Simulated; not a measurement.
Al2O3 (corundum, R-3c) at seven volumes, the unnamed program at the LDA level (PAW), shape and atoms relaxed at each. One row is withheld.

```
V (Å³/atom)  P (GPa)  gap on the k-mesh (eV)
-----------  -------  ----------------------
7.574          29.25                    7.62
7.824          18.00                    7.21
8.073           8.33                    6.81
8.323           0.00                    6.43
8.573          -7.17                    6.07
8.822              ?                       ?
9.072         -18.66                    5.38
```

Task: Fit the shown pressures and predict the withheld one.

Result: P = (3/2)B₀(x^(7/2) − x^(5/2))[1 + (3/4)(B′ − 4)(x − 1)] with x = (V₀/V)^(2/3). Least squares on the six rows gives V₀ = 8.323 Å³/atom, B₀ = 257 GPa, B′ = 3.98. At V = 8.822, x = 0.9619 and P = -13.33 GPa. The run itself gave -13.35 GPa.

Task: Do the same for the gap.

Result: A parabola in y = ln(V/V₀) gives E_g = 6.43 + (-12.4)y + (2)y² eV; at y = 0.0582 that is 5.72 eV. The run gave 5.72 eV.

Symmetry was held in the LDA relaxation; phonons on a q-mesh show no instability.

Potentials: the later of the program's two PAW sets.
